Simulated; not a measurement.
Input file for the program:

Input:
```yaml
crystal:
  lattice:
    - [0.0, 2.04, 2.04]
    - [2.04, 0.0, 2.04]
    - [2.04, 2.04, 0.0]
  atoms:
    - { symbol: Au, position: [0.0, 0.0, 0.0] }
kpoints:
  mp_grid: { grid: [14, 14, 14] }
basis: { xc_grid: 2 }
hamiltonian:
  xc: pbe
  dispersion: d3bj
  pseudopotentials: { paw: { folder: ./paw }, kind: paw }
scf:
  occupations: { method: gaussian, width: 0.1 }
relax:
  f_tol: 0.02
  max_steps: 150
  cell: {}
output: { eigenvalues: true }
```

Output (shortened):

```
Pseudopotential: Au, paw, valence charge 19
Functional definition: PBE
Crystal: 1 atoms, lattice volume = 16.979 Å³
Basis set: ecut = 420 eV, 331 PW (Γ), exchange–correlation on 40×40×40 points (8 copies of the dense FFT grid, shifted against one another)
Bands: 14, of which v1, the nominal top of the filled ones, is band 10 counted from 1 (9 counted from 0)
Symmetry: 48 space group operations
Space group: Fm-3m (ITA 225), of the structure as read, at distance tolerance 2.6e-5 Å
k-points: 104 of 2744
SCF iter   1: F=—  HF=-13152.100339 eV  |F-HF|=—  |Δ(HF+E_count)|=         —  Δρ=6.73e-2  dr2=8.47e-1  ethr=3.10e-3  ⟨swp⟩=4.1  Hψ=6989  notcnv=0
preconditioner: auto → none
SCF iter   2: F=—  HF=-13151.868683 eV  |F-HF|=—  |Δ(HF+E_count)|=   2.32e-1  Δρ=2.22e-2  dr2=4.15e-2  ethr=3.10e-3  ⟨swp⟩=2.3  Hψ=3206  notcnv=0  defer=38
SCF iter   3: F=—  HF=-13151.851890 eV  |F-HF|=—  |Δ(HF+E_count)|=   1.68e-2  Δρ=7.83e-3  dr2=4.88e-3  ethr=2.18e-4  ⟨swp⟩=2.8  Hψ=2981  notcnv=0  defer=38
SCF iter   4: F=—  HF=-13151.850637 eV  |F-HF|=—  |Δ(HF+E_count)|=   1.25e-3  Δρ=8.88e-4  dr2=6.65e-5  ethr=2.57e-5  ⟨swp⟩=2.0  Hψ=1897  notcnv=0  defer=38
SCF iter   5: F=—  HF=-13151.850639 eV  |F-HF|=—  |Δ(HF+E_count)|=   1.22e-6  Δρ=8.16e-5  dr2=6.40e-7  ethr=3.50e-7  ⟨swp⟩=2.5  Hψ=2015  notcnv=0  defer=38
SCF iter   6: F=-13151.850638 eV  HF=-13151.850638 eV  |F-HF|=4.11e-10  |Δ(HF+E_count)|=   1.02e-7  Δρ=9.62e-6  dr2=5.86e-9  ethr=5.26e-10  ⟨swp⟩=6.3  Hψ=6318  notcnv=0
SCF 1 converged in 6 iterations: F = -13151.850638 eV  dr2 = 5.86e-9
relax step   1: F+E_penalty+E_count = -13151.85063848 eV  Δ(F+E_penalty+E_count) = +0.000e0 eV  max|allowed force component| = 0.000e0 eV/Å  Δτ_max = 0.0000 Å  P = +2.797 GPa  Ω = 16.979 Å³  (6 SCF iters, dr2 threshold 1.00e-7 eV, accepted)
Crystal: 1 atoms, lattice volume = 17.763 Å³
iter 1 solved again at ethr=6.84e-6 eV; its pass at ethr=3.10e-3 eV (dr2=1.30e-3 eV) is discarded
SCF iter   1: F=—  HF=-13151.845997 eV  |F-HF|=—  |Δ(HF+E_count)|=         —  Δρ=2.91e-3  dr2=1.61e-3  ethr=6.84e-6  ⟨swp⟩=1.1  Hψ=9805  notcnv=0
preconditioner: auto → none
SCF iter   2: F=—  HF=-13151.845608 eV  |F-HF|=—  |Δ(HF+E_count)|=   3.89e-4  Δρ=1.29e-3  dr2=1.24e-4  ethr=6.84e-6  ⟨swp⟩=2.0  Hψ=1985  notcnv=0
SCF iter   3: F=—  HF=-13151.845568 eV  |F-HF|=—  |Δ(HF+E_count)|=   4.00e-5  Δρ=5.13e-4  dr2=2.34e-5  ethr=6.55e-7  ⟨swp⟩=2.8  Hψ=2429  notcnv=0
SCF iter   4: F=—  HF=-13151.845572 eV  |F-HF|=—  |Δ(HF+E_count)|=   4.09e-6  Δρ=1.45e-4  dr2=1.77e-6  ethr=1.23e-7  ⟨swp⟩=1.0  Hψ=1456  notcnv=0
SCF iter   5: F=-13151.845572 eV  HF=-13151.845572 eV  |F-HF|=2.85e-9  |Δ(HF+E_count)|=   1.11e-7  Δρ=2.03e-5  dr2=2.97e-8  ethr=5.26e-10  ⟨swp⟩=2.2  Hψ=5620  notcnv=0
SCF 2 converged in 5 iterations: F = -13151.845572 eV  dr2 = 2.97e-8
relax step   2: F+E_penalty+E_count = -13151.84557228 eV  Δ(F+E_penalty+E_count) = +5.066e-3 eV  max|allowed force component| = 0.000e0 eV/Å  Δτ_max = 0.0000 Å  P = -4.366 GPa  Ω = 17.763 Å³  energy of the carried Pulay correction = -2.863e-4 eV  (5 SCF …
Crystal: 1 atoms, lattice volume = 17.277 Å³
iter 1 solved again at ethr=3.63e-6 eV; its pass at ethr=3.10e-3 eV (dr2=6.89e-4 eV) is discarded
SCF iter   1: F=—  HF=-13151.853061 eV  |F-HF|=—  |Δ(HF+E_count)|=         —  Δρ=1.80e-3  dr2=5.93e-4  ethr=3.63e-6  ⟨swp⟩=1.8  Hψ=9626  notcnv=0
preconditioner: auto → none
SCF iter   2: F=—  HF=-13151.852913 eV  |F-HF|=—  |Δ(HF+E_count)|=   1.48e-4  Δρ=7.69e-4  dr2=4.19e-5  ethr=3.12e-6  ⟨swp⟩=2.0  Hψ=1967  notcnv=0
SCF iter   3: F=—  HF=-13151.852899 eV  |F-HF|=—  |Δ(HF+E_count)|=   1.42e-5  Δρ=3.07e-4  dr2=7.90e-6  ethr=2.21e-7  ⟨swp⟩=2.6  Hψ=2402  notcnv=0
SCF iter   4: F=—  HF=-13151.852890 eV  |F-HF|=—  |Δ(HF+E_count)|=   8.40e-6  Δρ=8.55e-5  dr2=5.78e-7  ethr=4.16e-8  ⟨swp⟩=1.0  Hψ=1456  notcnv=0
SCF iter   5: F=—  HF=-13151.852889 eV  |F-HF|=—  |Δ(HF+E_count)|=   1.01e-6  Δρ=1.17e-5  dr2=9.42e-9  ethr=3.04e-9  ⟨swp⟩=2.0  Hψ=2451  notcnv=0
SCF iter   6: F=—  HF=-13151.852889 eV  |F-HF|=—  |Δ(HF+E_count)|=   1.08e-9  Δρ=7.52e-7  dr2=6.03e-11  ethr=4.96e-11  ⟨swp⟩=2.0  Hψ=2431  notcnv=0
SCF iter   7: F=-13151.852889 eV  HF=-13151.852889 eV  |F-HF|=3.64e-12  |Δ(HF+E_count)|=  1.82e-12  Δρ=3.31e-8  dr2=9.53e-14  ethr=1.00e-12  ⟨swp⟩=5.0  Hψ=5316  notcnv=0
SCF 3 converged in 7 iterations: F = -13151.852889 eV  dr2 = 9.53e-14
relax step   3: F+E_penalty+E_count = -13151.85288936 eV  Δ(F+E_penalty+E_count) = -2.251e-3 eV  max|allowed force component| = 0.000e0 eV/Å  Δτ_max = 0.0000 Å  P = -0.197 GPa  Ω = 17.277 Å³  energy of the carried Pulay correction = -1.103e-4 eV  (7 SCF iters, accepted)
Crystal: 1 atoms, lattice volume = 17.256 Å³
iter 1 solved again at ethr=3.10e-9 eV; its pass at ethr=3.10e-3 eV (dr2=5.89e-7 eV) is discarded
SCF iter   1: F=—  HF=-13151.852910 eV  |F-HF|=—  |Δ(HF+E_count)|=         —  Δρ=7.69e-5  dr2=1.06e-6  ethr=3.10e-9  ⟨swp⟩=2.2  Hψ=9152  notcnv=0
preconditioner: auto → none
SCF iter   2: F=-13151.852910 eV  HF=-13151.852910 eV  |F-HF|=4.71e-8  |Δ(HF+E_count)|=   6.03e-7  Δρ=3.35e-5  dr2=7.81e-8  ethr=5.09e-10  ⟨swp⟩=3.0  Hψ=5512  notcnv=0
SCF 4 converged in 2 iterations: F = -13151.852910 eV  dr2 = 7.81e-8
relax step   4: F+E_penalty+E_count = -13151.85290974 eV  Δ(F+E_penalty+E_count) = -2.038e-5 eV  max|allowed force component| = 0.000e0 eV/Å  Δτ_max = 0.0000 Å  P = +0.002 GPa  Ω = 17.256 Å³  energy of the carried Pulay correction = -1.026e-4 eV  (2 SCF …
Crystal: 1 atoms, lattice volume = 17.256 Å³
iter 1 solved again at ethr=3.04e-10 eV; its pass at ethr=3.10e-3 eV (dr2=5.77e-8 eV) is discarded
SCF iter   1: F=—  HF=-13151.853010 eV  |F-HF|=—  |Δ(HF+E_count)|=         —  Δρ=4.47e-5  dr2=6.34e-8  ethr=3.04e-10  ⟨swp⟩=4.0  Hψ=12377  notcnv=0
preconditioner: auto → none
SCF iter   2: F=—  HF=-13151.853010 eV  |F-HF|=—  |Δ(HF+E_count)|=   2.07e-7  Δρ=2.17e-5  dr2=1.48e-8  ethr=3.04e-10  ⟨swp⟩=2.2  Hψ=1990  notcnv=0
SCF iter   3: F=—  HF=-13151.853010 eV  |F-HF|=—  |Δ(HF+E_count)|=   4.60e-8  Δρ=7.23e-6  dr2=3.37e-9  ethr=7.77e-11  ⟨swp⟩=2.1  Hψ=1963  notcnv=0
SCF iter   4: F=-13151.853010 eV  HF=-13151.853010 eV  |F-HF|=1.82e-11  |Δ(HF+E_count)|=   1.98e-9  Δρ=3.13e-7  dr2=5.48e-12  ethr=1.00e-12  ⟨swp⟩=4.7  Hψ=7370  notcnv=0
SCF 5 converged in 4 iterations: F = -13151.853010 eV  dr2 = 5.48e-12
relax step   5: F+E_penalty+E_count = -13151.85300962 eV  Δ(F+E_penalty+E_count) = -9.987e-5 eV  max|allowed force component| = 0.000e0 eV/Å  Δτ_max = 0.0000 Å  P = -0.002 GPa  Ω = 17.256 Å³  stress off target by 1.79e-3 GPa  SCF on the basis re-selected at …
basis re-selected at this cell: Δ(F+E_penalty+E_count) = -9.987e-5 eV, ΔP = -0.003 GPa vs the last step
SCF converged after 4 iterations
Stability not checked: this state was not tested for a lower state beside it, because too few of the mixer's solves of this state at the end of the SCF gave a …
Free energy (F): -13151.853010 eV
Harris-Foulkes:  -13151.853010 eV  (|F-HF|=1.82e-11)
Internal energy: -13151.851852 eV  (E = F + TS)
E sigma→0 (E₀):  -13151.852431 eV
Entropy (-TS):   -0.001158 eV (-1.158 meV/atom)
Fermi energy:    20.172125 eV
--- Per-component energies (eV) ---
  E_band       = -213.724291
  E_kinetic    = 578.041410
  E_local      = -1718.393902  (includes V_loc(G=0)·N_el)
  E_nonlocal   = 98.045881
  E_hartree    = 743.147388
  E_xc         = -215.380183
  E_vxc        = -261.589686  (∫ρ·V_xc dr)
  E_paw        = -9731.606876  (= ΣΔE_a)
  E_vpaw       = -396.124513  (= ΣTr[D̂ρ^β])
  E_aug_tail   = 0.001702  (compensation charges beyond the density's cutoff)
  E_ewald      = -2905.050185
  E_disp       = -0.657088  (pairwise vdW)
  E_smearing   = -0.001158  (= −TS)
  E_closure    = 0.000000  (closes the sum)
  Σ components = -13151.853010   (vs F -13151.853010, Δ=0.00e0)
  [band-id]    e_kinetic+e_local+e_nonlocal+2·e_hartree+e_vxc+e_vpaw+e_augmentation_tail = -213.724330   (vs E_band -213.724291, Δ=-3.92e-5)
--- Forces (eV/Å), atoms counted from 1 ---
  atom   1  Au     0.00000000     0.00000000     0.00000000
  max |Σ_I F_I| component: 0.0 eV/Å
--- Stress (GPa, compression-positive) ---
       -0.001790       0.000000       0.000000
        0.000000      -0.001790       0.000000
        0.000000       0.000000      -0.001790
  P = ⅓ Tr σ = -0.0018 GPa (-0.018 kbar)
--- Band table (eV; the first three rows and the last of 104) ---
  k-point 0: bands = ["-85.2578", "-36.5284", "-36.5284", "-36.5284", "10.4858", "15.6026", "15.6026", "15.6026", "17.0903", "17.0903", "34.7286", "38.6504", "38.6504", "38.6504"]
  k-point 1: bands = ["-85.2572", "-36.5388", "-36.5299", "-36.5299", "10.6621", "15.5466", "15.6624", "15.6624", "17.0641", "17.0641", "34.9264", "37.5609", "38.8540", "38.8540"]
  k-point 2: bands = ["-85.2557", "-36.5679", "-36.5344", "-36.5344", "11.1659", "15.4233", "15.8005", "15.8005", "17.0309", "17.0309", "34.9828", "35.8347", "39.4001", "39.4001"]
  k-point 103: bands = ["-85.2431", "-36.6812", "-36.6550", "-36.6099", "14.2779", "14.7375", "15.6137", "17.0363", "18.5878", "24.9258", "25.6010", "27.3445", "29.5972", "41.8641"]
--- Relaxed structure (4 steps of the walk, 3 accepted, 1 SCFs on fresh bases) ---
  F+E_penalty+E_count = -13151.85300962 eV   max|allowed force component| = 0.000e0 eV/Å   (the final SCF, on the basis selected at the relaxed cell)
  cell:  # Å, volume = 17.2562 Å³
    - [0.0, 2.0510282705865905, 2.0510282705865905]
    - [2.0510282705865905, 0.0, 2.0510282705865905]
    - [2.0510282705865905, 2.0510282705865905, 0.0]
  atoms:
    - { symbol: Au, position: [0.0, 0.0, 0.0] }
```

Cost: about 7 core-seconds (a rough figure) on shared cores.

The PBE+D3(BJ) relaxation kept the symmetry of its start. The pairwise dispersion correction was not fitted to metals. Scalar-relativistic: spin–orbit coupling is off unless named, which matters more the heavier the elements.

Potentials: the earlier of the program's two PAW sets.

The program is a plane-wave DFT code.
